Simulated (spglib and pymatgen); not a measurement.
## HfTc structure problem

```yaml
crystal:
  lattice:
    - [3.24737, 0.00000, 0.00000]
    - [0.00000, 3.24737, 0.00000]
    - [0.00000, 0.00000, 3.24737]
  atoms:
    - { symbol: Hf, position: [0.00000, 0.00000, 0.00000] }
    - { symbol: Tc, position: [0.50000, 0.50000, 0.50000] }
```

Write the same structure as an XYZ file.


```xyz
2
Lattice="3.2474 0.0000 0.0000 0.0000 3.2474 0.0000 0.0000 0.0000 3.2474" Properties=species:S:1:pos:R:3 pbc="T T T"
Hf     0.0000     0.0000     0.0000
Tc     1.6237     1.6237     1.6237
```

Structure: Materials Project mp-11460, relaxed with DFT. (spglib and pymatgen; tolerance 0.01 Å.)
